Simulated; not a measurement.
Relaxed-ion elastic tensor of TiPbO3 (cubic perovskite, Pm-3m) in GPa (Voigt order), DFT-PBEsol with PAW potentials; density 8.36 g/cm³, 12.04 Å³ per atom.

|  | 1 | 2 | 3 | 4 | 5 | 6 |
|---|---|---|---|---|---|---|
| 1 | 319 | 127 | 127 | 0.0 | 0.0 | 0.0 |
| 2 | 127 | 319 | 127 | 0.0 | 0.0 | 0.0 |
| 3 | 127 | 127 | 319 | 0.0 | 0.0 | 0.0 |
| 4 | 0.0 | 0.0 | 0.0 | 101 | 0.0 | 0.0 |
| 5 | 0.0 | 0.0 | 0.0 | 0.0 | 101 | 0.0 |
| 6 | 0.0 | 0.0 | 0.0 | 0.0 | 0.0 | 101 |

**Question.** Is the crystal mechanically stable?

**Answer.** Yes: the smallest eigenvalue of C is 101 GPa.

**Question.** Work out the Voigt, Reuss and Hill averages.

**Answer.** K_V = 191, K_R = 191, K_H = 191; G_V = 99.1, G_R = 99.0, G_H = 99.1 GPa.

**Question.** Give Young's modulus, Poisson's ratio, Pugh's ratio and the universal anisotropy index.

**Answer.** E = 9KG/(3K + G) = 253 GPa; ν = 0.28; K/G = 1.93 (ductile by the Pugh limit of 1.75); A_U = 5G_V/G_R + K_V/K_R − 6 = 0.00.

**Question.** Estimate the sound speeds and the Debye temperature.

**Answer.** v_l = √((K + 4G/3)/ρ) = 6220 m/s, v_t = √(G/ρ) = 3440 m/s, mean 3840 m/s; Θ = (h/k)(3n/4πV)^(1/3) v_m = 498 K.

**Question.** Give the Zener ratio and Young's modulus along [100], [110] and [111].

**Answer.** A = 2C44/(C11 − C12) = 1.06; 1/E = S11 − 2(S11 − S12 − S44/2)Γ with Γ = 0, 1/4, 1/3 gives 246, 255, 258 GPa.

**Question.** Solve the Christoffel equation for the three sound speeds along [100], [110], [111].

**Answer.** Eigenvalues of C_ijkl n_j n_l equal ρv². In km/s, slowest first: [100] 3.48, 3.48, 6.18; [110] 3.39, 3.48, 6.23; [111] 3.42, 3.42, 6.24.

This is a known high-temperature phase of the composition, computed here at zero pressure and temperature. Symmetry was held in the PBEsol relaxation. At this level the phase is dynamically unstable (imaginary phonons). The run is not spin-polarised. Spin–orbit coupling is left out wherever it is not named.

Potentials: the earlier of the program's two PAW sets. The files were generated under PBE; for other functionals the program regenerates the frozen cores, and for LDA and PBEsol the local potential too.
